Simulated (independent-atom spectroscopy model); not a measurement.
## X-ray reflectivity of NbN / GaAs / Si

Simulated: specular X-ray reflectivity by Parratt recursion with Névot-Croce roughness and Henke factors; no beam divergence or background; θ is the grazing angle of incidence, not 2θ. Photon energy 8047.8 eV; layers from the top.

| layer | density (g/cm³) | thickness (nm) | roughness of its top (nm) |
| --- | --- | --- | --- |
| NbN | 7.62 | 24.5 | 0.89 |
| GaAs | 5.29 | 3.35 | 0.54 |
| Si | 2.33 | substrate | 0.18 |

(θ (°), log₁₀ R): (0.090, -0.01), (0.130, -0.02), (0.170, -0.02), (0.210, -0.03), (0.250, -0.04), (0.290, -0.06), (0.330, -0.09), (0.370, -0.18), (0.410, -0.96), (0.450, -0.90), (0.490, -1.49), (0.530, -1.72), (0.570, -1.66), (0.610, -2.07), (0.650, -2.31), (0.690, -2.35), (0.730, -2.51), (0.770, -2.58), (0.810, -2.82), (0.850, -3.26), (0.890, -2.98), (0.930, -2.89), (0.970, -3.35), (1.010, -4.34), (1.050, -3.26), (1.090, -3.18), (1.130, -3.74), (1.170, -4.61), (1.210, -3.54), (1.250, -3.48), (1.290, -4.01), (1.330, -4.56), (1.370, -3.86), (1.410, -3.83), (1.450, -4.31), (1.490, -4.74), (1.530, -4.25), (1.570, -4.24), (1.610, -4.70), (1.650, -5.10)

The reflectivity stays below one half from 0.41° on. Away from its ends the grid shows 7 minima deeper than 0.02 in log₁₀ R, and log₁₀ R is -5.1 at 1.65°. Above the critical angle this step would barely resolve the fastest fringes.
